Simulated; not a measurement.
GeO$_{2}$:
```
GeO2
1.0
    4.42833     0.00000     0.00000
    0.00000     4.42833     0.00000
    0.00000     0.00000     2.88437
Ge O
2 4
Cartesian
  2.21416   2.21416   1.44219
  0.00000   0.00000   0.00000
  3.07192   3.07192   0.00000
  1.35640   1.35640   0.00000
  3.57056   0.85776   1.44219
  0.85776   3.57056   1.44219
```

x, y and z are the axes in which the lattice vectors are written.

Question: Give the high-frequency dielectric tensor and the Born effective charge tensors of the independent atoms from DFPT, plane-wave PAW PBEsol.

Answer: 
ε∞:
```
4.37  0.00  0.00
0.00  4.37  0.00
0.00  0.00  4.67
```
Z* of atom 1 (Ge), rows: field, columns: displacement, in e:
```
 4.13  -0.62   0.00
-0.62   4.13   0.00
 0.00   0.00   4.44
```
Z* of atom 3 (O), rows: field, columns: displacement, in e:
```
-2.06  -0.75   0.00
-0.75  -2.06   0.00
 0.00   0.00  -2.22
```

Space group P4_2/mnm (rutile). The cell was relaxed with PBEsol under the symmetry of its start. Scalar-relativistic: spin–orbit coupling is off unless named, which matters more the heavier the elements.

Potentials: the earlier of the program's two PAW sets. The files were generated under PBE; for other functionals the program regenerates the frozen cores, and for LDA and PBEsol the local potential too.
